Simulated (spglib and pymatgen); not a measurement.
Given:

```xyz
6
Lattice="-4.0191 4.0191 2.3628 4.0191 -4.0191 2.3628 4.0191 4.0191 -2.3628" Properties=species:S:1:pos:R:3 pbc="T T T"
Cd     0.0000     4.0191     1.1814
Cd     0.0000     0.0000     0.0000
As     3.5230     2.0095     0.5907
As     2.0095     3.5230    -0.5907
As     0.4960     2.0095     2.9535
As     2.0095     0.4960     1.7721
```

### Question
Reduce this cell to its standard setting and name the space group.

### Answer
Tetragonal, point group 422, Pearson symbol tI12; the primitive cell holds 6 atoms. Sites, in one of the equivalent choices of origin:

Space group I4₁22 (No. 98); a = b = 8.0381 Å, c = 4.7256 Å, α = β = γ = 90.00°

| atom | site | symmetry | x | y | z |
|---|---|---|---|---|---|
| Cd | 4a | 2.22 | 0.0000 | 0.0000 | 0.0000 |
| As | 8f | .2. | 0.2500 | 0.0617 | 0.3750 |

Structure: Materials Project mp-471, relaxed with DFT. Worked out with spglib and pymatgen to 0.01 Å.
